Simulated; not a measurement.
In DFT-PBEsol with PAW potentials, ZrRh in the CsCl type structure (Pm-3m) relaxes to a = 3.254 Å. Its formation energy from the elements is -0.75 eV/atom, with no fitted shifts.

Electronic character: metallic (no gap). Gap from PBEsol with spin–orbit coupling: none (metallic).

An equation-of-state fit gives a bulk modulus of 1820 kbar. The relaxed-ion elastic constants in GPa are C11 = 195, C12 = 173, C44 = 45.7. The elastic constants imply a Debye temperature near 218 K. Bader charges are Rh -1.42, Zr +1.42 e.

The workflow started from an entry of the Crystallography Open Database (COD), which files this formula under 2 space groups. Its standing as an ambient phase is unchecked. Symmetry was held in the PBEsol relaxation; its stability against distortions is not shown here. No spin polarisation was allowed. As this level gives no gap, shear constants depend on the k-mesh and smearing (Fermi–Dirac, 0.1 eV here). The references are the lowest solids computed at this level, not always the standard phases. Scalar-relativistic: spin–orbit coupling is off unless named, which matters more the heavier the elements.

Potentials: the later of the program's two PAW sets.
